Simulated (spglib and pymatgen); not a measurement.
# CdI$_{2}$ in P-3m1

Space group P-3m1 (No. 164); a = 4.2910 Å, b = 4.2910 Å, c = 7.3036 Å, α = 90.00°, β = 90.00°, γ = 120.00°

```csv
atom,site,symmetry,x,y,z
Cd,1a,-3m.,0.0000,0.0000,0.0000
I,2d,3m.,0.3333,0.6667,0.2358
```

Task: Expand the sites to the full conventional cell.

Result: 3 atoms, in fractional coordinates:

```csv
atom,x,y,z
Cd,0.0000,0.0000,0.0000
I,0.3333,0.6667,0.2358
I,0.6667,0.3333,0.7642
```

The structure is the DFT-relaxed one (GGA, GGA+U or r2SCAN) of Materials Project entry mp-567259. Analysis: spglib and pymatgen, 0.01 Å.
